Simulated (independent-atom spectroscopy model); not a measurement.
Calculated thin-foil intensities (RBEB ionisation, xraylib yields and rates) for an ideal detector. Only a fixed set of main lines is modelled (Kα, Kβ; from Sc Lℓ, Lη, Lα, Lβ1-4,6,15, Lγ1-3; from Gd Mα and Mβ, which are rough), and Siegbahn partners within 80 eV are merged at their weighted mean. Lines under 0.5 % are left out. Conditions: 200 keV beam, spectrum up to 40 keV.

Q: Which composition gives this spectrum?

```tsv
energy (keV)	relative intensity
0.525	100.0
1.979	69.3
2.052	26.8
2.422	35.7
2.525	18.2
3.954	2.3
4.331	0.74
4.465	60.0
4.827	26.7
4.897	10.5
4.994	0.52
5.157	9.5
5.531	4.3
5.804	2.4
8.041	2.1
9.167	43.4
9.419	1.1
10.510	2.8
10.525	0.51
10.708	16.3
10.731	2.2
10.839	19.2
10.868	3.3
10.919	7.9
12.513	3.1
12.691	0.95
12.841	0.69
12.924	0.88
12.976	4.1
13.024	7.3
13.211	1.0
15.248	1.5
31.817	4.3
32.194	8.0
36.353	2.4
37.257	0.50
```

In this model the signal per atom, relative to the largest, is 0.311 for the peak at 0.525, 0.970 for the peak at 1.979, 1.00 for the peak at 2.422, 0.560 for the peak at 4.465.

A. Ba₂Bi₂IrO₉
B. Ba₂BiIrO₆
C. Ba₃BiIr₂O₉
D. Ba₂Bi₃Ir₄O₁₁

A: C. Assignments: 0.525 O Kα1,2, 1.979 Ir Mα1,2, 2.052 Ir Mβ, 2.422 Bi Mα1,2, 2.525 Bi Mβ, 3.954 Ba Lℓ, 4.331 Ba Lη, 4.465 Ba Lα1,2, 4.827 Ba Lβ1, 4.897 Ba Lβ3,4, 4.994 Ba Lβ6, 5.157 Ba Lβ2,15, 5.531 Ba Lγ1, 5.804 Ba Lγ2,3, 8.041 Ir Lℓ, 9.167 Ir Lα1,2, 9.419 Bi Lℓ, 10.510 Ir Lβ4, 10.525 Ir Lβ6, 10.708 Ir Lβ1, 10.731 Bi Lα2, 10.839 Bi Lα1, 10.868 Ir Lβ3, 10.919 Ir Lβ2,15, 12.513 Ir Lγ1, 12.691 Bi Lβ4, 12.841 Ir Lγ2, 12.924 Ir Lγ3, 12.976 Bi Lβ2,15, 13.024 Bi Lβ1, 13.211 Bi Lβ3, 15.248 Bi Lγ1, 31.817 Ba Kα2, 32.194 Ba Kα1, 36.353 Ba Kβ1,3, 37.257 Ba Kβ2. Intensity over signal per atom gives O 100.0/0.311 ≈ 320, Ir 69.3/0.970 ≈ 71, Bi 35.7/1.00 ≈ 36, Ba 60.0/0.560 ≈ 110, in the ratio 9 : 2 : 1 : 3.
